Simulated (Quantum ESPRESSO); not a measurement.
Field gradients of LiBH₄ from PBE PAW (JTH datasets; density from pw.x of a modified build of Quantum ESPRESSO, gradients reconstructed from it by a script), 30 Ha, k-mesh 6×6×4 through Γ:

```
LiBH4
1.0
    4.18000     0.00000     0.00000
   -2.09000     3.61999     0.00000
    0.00000     0.00000     6.70992
Li B H
2 2 8
Direct
  0.33333   0.66667   0.99992
  0.66667   0.33333   0.49992
  0.33333   0.66667   0.55779
  0.66667   0.33333   0.05779
  0.33333   0.66667   0.37631
  0.66667   0.33333   0.87631
  0.17467   0.34935   0.61833
  0.82533   0.17467   0.11833
  0.65065   0.82533   0.61833
  0.82533   0.65065   0.11833
  0.17467   0.82533   0.61833
  0.34935   0.17467   0.11833
```
The cell was made here from a computed Materials Project entry: Li1 and its equivalents moved by 0.04 Å along (0.00, 0.00, -1.00), space group kept. The parent is LiBH4 in P6₃mc; whether this form has been observed was not checked. Stability against distortions was not tested.

Vzz is the sum of three terms, each taken along its main axis: the smooth valence density, the ions (nucleus and frozen core) with the augmentation charges of all other spheres, and the all-electron minus smooth density in the atom's own sphere. The split hangs on the datasets.  Cores are frozen. Against all-electron runs on small test molecules, this scheme's |Vzz| missed by −3 to +1 % on H.

```tsv
site	smooth valence density	ions and other spheres	own sphere	Vzz (a.u.)
H1 (atoms 5, 6)	-0.351	0.543	(withheld)	(withheld)
H2 (atoms 7, 8, 9, 10, 11, 12)	-0.317	0.496	(withheld)	(withheld)
```

**Question.** Fill in the missing entries.

**Answer.** 
- H1 (atoms 5, 6), own sphere: -0.001
- H1 (atoms 5, 6), Vzz (a.u.): 0.191
- H2 (atoms 7, 8, 9, 10, 11, 12), own sphere: -0.001
- H2 (atoms 7, 8, 9, 10, 11, 12), Vzz (a.u.): 0.179
